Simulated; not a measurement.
## Stress against strain in Au

```xyz
2
Lattice="2.9000 0.0000 0.0000 -1.4500 2.5115 0.0000 0.0000 0.0000 4.8800" Properties=species:S:1:pos:R:3 pbc="T T T"
Au    0.0000    1.6743    3.6600
Au    1.4500    0.8372    1.2200
```

Atoms are numbered in the order listed.

The conventional cell has a = 2.900 Å, b = 2.900 Å, c = 4.880 Å, α = 90.00°, β = 90.00°, γ = 120.00°. Au (atom 1) is surrounded by 12 Au at 2.90 to 2.96 Å.

The cell comes from COD entry 1545302, which wasn't checked; take it as a given geometry.

No spin–orbit coupling, which matters for the heavy atoms here.

These are results of an electronic-structure code, DFT, PBEsol, all-electron LAPW, scalar-relativistic, not measurements.

Sampling and basis: a Γ-centred 14×14×8 k mesh, Fermi–Dirac smearing of 0.03 eV, basis error target 0.5 meV/atom, no spin polarisation.

The strain is applied along the Cartesian axes of the cell as listed (the other components stay zero). Fractional coordinates are held (clamped ions).

σ is the change of stress from the unstrained cell, whose pressure is -6.39 GPa (positive in compression); in σ tension is positive, so slopes are stress–strain coefficients at that pressure. In a metal the k mesh adds noise.

Only quantities that a quadratic follows smoothly over the whole series are listed; rougher ones are left out.

```
εxx = εyy  σzz (GPa)  σxx (GPa)
  -0.0300      -8.20     -11.11
  -0.0200      -5.54      -6.65
   0.0000       0.00       0.00
   0.0100       2.19       2.65
   0.0200       4.02       4.95
   0.0300       5.74       6.84
```

Q: Fit the series and read off the stiffness at zero strain.

A: Least-squares fits y = p0 + p1 x + p2 x² to the rows give σzz (GPa): p1 = 235, p2 = -1300; σxx (GPa): p1 = 296, p2 = -2400. So C13 + C23 = 235 GPa and C11 + C12 = 296 GPa, for these axes.

Q: One run, at εxx = εyy = -0.0100, is withheld. Predict its row.

A: The fits give -2.57, -3.18; the run gave -2.64, -3.03.

Cost: 7 timed runs behind this (inputs of 2 atoms) took 45 to 89 s of wall time each (median 46 s), on one thread of Arm Neoverse V2 or Intel Xeon Platinum 8488C (Sapphire Rapids). Launch command: `dft run input.yaml --threads 1 --pin off --max-ram 3072MiB --backend cpu --events-out ev --progress --plain --runs-dir out`. The hosts were shared, so the times are rough. The program was a development build.
